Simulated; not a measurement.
Input file for the program:

Input:
```yaml
crystal:
  lattice:
    - [3.8006711467, 0.0, 0.0]
    - [-1.9003355734, 3.2914777645, 0.0]
    - [0.0, 0.0, 6.89003864]
  atoms:
    - { symbol: Zr, position: [0.0, 0.0, 0.0] }
    - { symbol: Se, position: [0.6666666667, 0.3333333333, 0.770424237] }
    - { symbol: Se, position: [0.3333333333, 0.6666666667, 0.229575763] }
kpoints:
  mp_grid: { grid: [8, 8, 4] }
  band_path:
    path:
      - [[0.0, 0.0, 0.0], [0.5, 0.0, 0.0], [0.3333333333, 0.3333333333, 0.0], [0.0, 0.0, 0.0], [0.0, 0.0, 0.5], [0.5, 0.0, 0.5], [0.3333333333, 0.3333333333, 0.5], [0.0, 0.0, 0.5]]  # Γ-M-K-Γ-A-L-H-A
      - [[0.5, 0.0, 0.5], [0.5, 0.0, 0.0]]  # L-M
      - [[0.3333333333, 0.3333333333, 0.5], [0.3333333333, 0.3333333333, 0.0]]  # H-K
      - [VBM, CBM]
    npoints: 12
basis: { xc_grid: 2 }
hamiltonian:
  xc: pbe
  pseudopotentials: { paw: { folder: ./paw }, kind: paw }
scf:
  n_extra_bands: 8
  convergence: { dr2_threshold: 0.0000000001 }
  occupations: { method: fixed }
checkpoint: { write: static.run }
output:
  forces: true
  stress: true
  eigenvalues: true
  cutoff_correction: 700 eV
  dos:
    e_range: [-15.0, 12.0]
    de: 0.05
    nscf_kmesh: { grid: [13, 13, 6] }
    projected: { site_lists: { cell: [Se, Zr] } }
```

Output (shortened):

```
Pseudopotential: Zr, paw, valence charge 12
Pseudopotential: Se, paw, valence charge 16
Functional definition: PBE
Crystal: 3 atoms, lattice volume = 86.193 Å³
Basis set: ecut = 420 eV, 1691 PW (Γ), exchange–correlation on 54×54×96 points (8 copies of the dense FFT grid, shifted against one another)
Bands: 30, of which v1, the nominal top of the filled ones, is band 22 counted from 1 (21 counted from 0)
Symmetry: 12 space group operations
Space group: P-3m1 (ITA 164), of the structure as read, at distance tolerance 4.4e-5 Å
k-points: 35 of 256
SCF iter   1: F=—  HF=-15129.048609 eV  |F-HF|=—  |Δ(HF+E_count)|=         —  Δρ=7.67e-2  dr2=2.08e1  ethr=3.10e-3  ⟨swp⟩=4.6  Hψ=3811  notcnv=0  defer=180
WARN: iter 1: σ=0 fill of 22 bands saw a band overlap (occupied 6.5740 eV > unoccupied 6.1504 eV) — on an unconverged iterate often a transient of an (band_overlap_at_count)
preconditioner: auto → Resta (q_TF=auto, 2.439 Å⁻¹)
SCF iter   2: F=—  HF=-15126.588204 eV  |F-HF|=—  |Δ(HF+E_count)|=    2.46e0  Δρ=3.52e-2  dr2=1.74e0  ethr=3.10e-3  ⟨swp⟩=3.0  Hψ=2388  notcnv=0  defer=198
SCF iter   3: F=—  HF=-15126.183123 eV  |F-HF|=—  |Δ(HF+E_count)|=   4.05e-1  Δρ=1.76e-2  dr2=3.00e-1  ethr=3.10e-3  ⟨swp⟩=2.2  Hψ=1389  notcnv=0  defer=190
SCF iter   4: F=—  HF=-15126.130968 eV  |F-HF|=—  |Δ(HF+E_count)|=   5.22e-2  Δρ=5.82e-3  dr2=8.63e-2  ethr=6.83e-4  ⟨swp⟩=2.1  Hψ=1460  notcnv=0  defer=187
SCF iter   5: F=—  HF=-15126.115763 eV  |F-HF|=—  |Δ(HF+E_count)|=   1.52e-2  Δρ=2.65e-3  dr2=1.53e-2  ethr=1.96e-4  ⟨swp⟩=3.0  Hψ=1789  notcnv=0  defer=210
SCF iter   6: F=—  HF=-15126.115397 eV  |F-HF|=—  |Δ(HF+E_count)|=   3.66e-4  Δρ=1.23e-3  dr2=3.16e-3  ethr=3.47e-5  ⟨swp⟩=2.4  Hψ=1440  notcnv=0  defer=210
SCF iter   7: F=—  HF=-15126.115211 eV  |F-HF|=—  |Δ(HF+E_count)|=   1.86e-4  Δρ=1.82e-4  dr2=5.57e-5  ethr=7.19e-6  ⟨swp⟩=2.1  Hψ=1252  notcnv=0  defer=210
SCF iter   8: F=—  HF=-15126.115292 eV  |F-HF|=—  |Δ(HF+E_count)|=   8.08e-5  Δρ=4.81e-5  dr2=3.73e-6  ethr=1.27e-7  ⟨swp⟩=2.0  Hψ=1271  notcnv=0  defer=137
SCF iter  12: F=-15126.115299 eV  HF=-15126.115299 eV  |F-HF|=3.09e-11  |Δ(HF+E_count)|=  7.91e-10  Δρ=1.91e-7  dr2=3.90e-11  ethr=1.00e-12  ⟨swp⟩=12.1  Hψ=5652  notcnv=0
SCF 1 converged in 12 iterations: F = -15126.115299 eV  dr2 = 3.90e-11
NSCF: frozen V_eff on 34 k-points
NSCF: frozen V_eff on 34 k-points
NSCF: frozen V_eff on 34 k-points
NSCF: frozen V_eff on 34 k-points
NSCF: frozen V_eff on 5 k-points
NSCF: frozen V_eff on 11 k-points
NSCF: frozen V_eff on 11 k-points
NSCF: frozen V_eff on 11 k-points
NSCF: frozen V_eff on 11 k-points
NSCF: frozen V_eff on 11 k-points
NSCF: frozen V_eff on 124 k-points
NSCF: frozen V_eff on 112 k-points
SCF converged after 12 iterations
Free energy (F): -15126.115299 eV
Harris-Foulkes:  -15126.115299 eV  (|F-HF|=3.09e-11)
Internal energy: -15126.115299 eV  (E = F + TS)
E sigma→0 (E₀):  -15126.115299 eV
Estimated correction to a cutoff of 700 eV: -0.001091 eV
Fermi energy:    6.944403 eV
--- Per-component energies (eV) ---
  E_band       = -971.632388
  E_kinetic    = 536.129985
  E_local      = -7016.093949  (includes V_loc(G=0)·N_el)
  E_nonlocal   = -636.197065
  E_hartree    = 3489.175891
  E_xc         = -325.437255
  E_vxc        = -364.114426  (∫ρ·V_xc dr)
  E_paw        = -7223.325089  (= ΣΔE_a)
  E_vpaw       = -469.707839  (= ΣTr[D̂ρ^β])
  E_aug_tail   = -0.000780  (compensation charges beyond the density's cutoff)
  E_ewald      = -3950.367037
  E_smearing   =  0.000000  (= −TS)
  E_closure    = 0.000000  (closes the sum)
  Σ components = -15126.115299   (vs F -15126.115299, Δ=0.00e0)
  [band-id]    e_kinetic+e_local+e_nonlocal+2·e_hartree+e_vxc+e_vpaw+e_augmentation_tail = -971.632291   (vs E_band -971.632388, Δ=9.68e-5)
--- Forces (eV/Å), atoms counted from 1 ---
  atom   1  Zr     0.00000000     0.00000000     0.00000000
  atom   2  Se     0.00000000     0.00000000     0.00036405
  atom   3  Se     0.00000000     0.00000000    -0.00036405
  max |Σ_I F_I| component: 8.67e-19 eV/Å
--- Stress (GPa, compression-positive) ---
       -0.001573       0.000000       0.000000
        0.000000      -0.001573       0.000000
        0.000000       0.000000      -0.002208
  P = ⅓ Tr σ = -0.0018 GPa (-0.018 kbar)
--- Band table (eV; the first three rows and the last of 35) ---
  k-point 0: bands = ["-42.5334", "-39.8631", "-39.8631", "-39.8629", "-39.8629", "-39.8567", "-39.8567", "-39.8565", "-39.8565", "-39.8565", "-39.8564", "-20.5635", "-20.4592", "-20.4592", "-6.0151", "-5.0472", "2.6641", "4.4382", "4.4382", "6.4387", …
  k-point 1: bands = ["-42.5334", "-39.8631", "-39.8631", "-39.8629", "-39.8629", "-39.8567", "-39.8567", "-39.8565", "-39.8565", "-39.8565", "-39.8564", "-20.5635", "-20.4592", "-20.4592", "-5.9776", "-5.1026", "2.8887", "4.4442", "4.4442", "5.8495", …
  k-point 2: bands = ["-42.5334", "-39.8631", "-39.8631", "-39.8629", "-39.8629", "-39.8567", "-39.8567", "-39.8565", "-39.8565", "-39.8565", "-39.8564", "-20.5636", "-20.4592", "-20.4592", "-5.9352", "-5.1628", "3.1821", "4.4502", "4.4502", "5.2890", …
  k-point 34: bands = ["-42.5229", "-39.8630", "-39.8629", "-39.8628", "-39.8603", "-39.8566", "-39.8565", "-39.8564", "-39.8562", "-39.8560", "-39.8560", "-20.6016", "-20.5532", "-20.5170", "-5.0175", "-4.8994", "3.1167", "3.5158", "4.0644", "4.6768", …
```

Cost: about 30 core-seconds (a rough figure) on shared cores.

The cell was relaxed with PBE under the symmetry of its start. The run is not spin-polarised. A crystal of weakly bound layers computed without a dispersion correction: the cell and the soft elastic constants depend strongly on that. Scalar-relativistic: spin–orbit coupling is off unless named, which matters more the heavier the elements.

Potentials: the earlier of the program's two PAW sets.

The program is a plane-wave DFT code.
